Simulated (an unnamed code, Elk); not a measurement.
# Code against code: AlOs (Pm-3m)

```xyz
2
Lattice="2.9979 0.0000 0.0000 0.0000 2.9979 0.0000 0.0000 0.0000 2.9979" Properties=species:S:1:pos:R:3 pbc="T T T"
Al    0.0000    0.0000    0.0000
Os    1.4990    1.4990    1.4990
```

Cell and positions are as listed in the database, not relaxed. Both programs use PBEsol, scalar-relativistic bands, a 10×10×10 mesh for the density and a 16×16×16 mesh for the levels. Elk 11.2.3 with local patches: APW+lo, RKmax 7.5, extra and conduction local orbitals on the fine mesh. The unnamed code: LAPW with a basis error target of 1 meV/atom.

How do the interband spectra along x compare, as means of ε₂ over windows of 3 eV (independent particles; Gaussian lines of σ = 0.15 eV in the unnamed code, Lorentzian lines of half width 0.19 eV in Elk)?

```tsv
window (eV)	Elk	unnamed code	unnamed code/Elk
3 to 6	9.49	10.14	1.07
6 to 9	7.68	7.79	1.01
9 to 12	7.07	7.39	1.04
12 to 15	2.22	2.11	0.95
15 to 18	1.05	0.98	0.93
```

Lorentzian tails move some weight between windows, most of all next to a gap or a strong peak.

And the Drude plasma energy along x?

Elk's sum at the mesh points (smearing 0.19 eV) gives 8.53 eV, the unnamed code's at the mesh points (smearing 0.054 eV) 9.12 eV, and a sum over the unnamed code's slopes with each state quadratic over its cell 8.68 eV. Sums at mesh points hang on mesh and smearing, so their spread is mostly sampling and not basis.

Keep in mind: no spin-orbit coupling on heavy atoms; these sums move with the mesh, by several per cent and more for small sheets.

Wall time of the runs with 2 atoms in the input: PBEsol band structure in the unnamed code, 70 s. They ran on one thread of various Arm Neoverse and Intel Xeon processors. The hosts were shared with other jobs. The unnamed code was a development build.
